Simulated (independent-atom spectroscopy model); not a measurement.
## X-ray reflectivity of HfO₂ / Si

Simulated: specular X-ray reflectivity by Parratt recursion with Névot-Croce roughness and Henke factors; no beam divergence or background; θ is the grazing angle of incidence, not 2θ. Photon energy 6930.3 eV; layers from the top.

| layer | density (g/cm³) | thickness (nm) | roughness of its top (nm) |
| --- | --- | --- | --- |
| HfO₂ | 9.04 | 3.11 | 0.76 |
| Si | 2.33 | substrate | 0.78 |

```
θ (°)  log₁₀ R
  0.1    -0.02
 0.15    -0.03
  0.2    -0.05
 0.25    -0.09
  0.3    -0.43
 0.35    -0.62
  0.4    -0.78
 0.45    -0.93
  0.5    -1.06
 0.55    -1.20
  0.6    -1.32
 0.65    -1.45
  0.7    -1.58
 0.75    -1.71
  0.8    -1.84
 0.85    -1.97
  0.9    -2.11
 0.95    -2.25
    1    -2.39
 1.05    -2.54
  1.1    -2.70
 1.15    -2.86
  1.2    -3.03
 1.25    -3.21
  1.3    -3.40
 1.35    -3.60
  1.4    -3.82
 1.45    -4.05
  1.5    -4.30
 1.55    -4.58
  1.6    -4.88
 1.65    -5.17
  1.7    -5.39
 1.75    -5.47
  1.8    -5.44
 1.85    -5.38
  1.9    -5.34
 1.95    -5.31
    2    -5.31
 2.05    -5.33
  2.1    -5.36
 2.15    -5.42
  2.2    -5.48
 2.25    -5.55
  2.3    -5.64
 2.35    -5.74
  2.4    -5.84
 2.45    -5.96
  2.5    -6.08
 2.55    -6.21
  2.6    -6.35
 2.65    -6.50
  2.7    -6.66
 2.75    -6.83
  2.8    -7.01
 2.85    -7.20
  2.9    -7.40
 2.95    -7.61
    3    -7.84
 3.05    -8.08
```

The reflectivity stays below one half from 0.3° on. Away from its ends the grid shows 1 minimum deeper than 0.02 in log₁₀ R, and log₁₀ R is -8.1 at 3.05°.
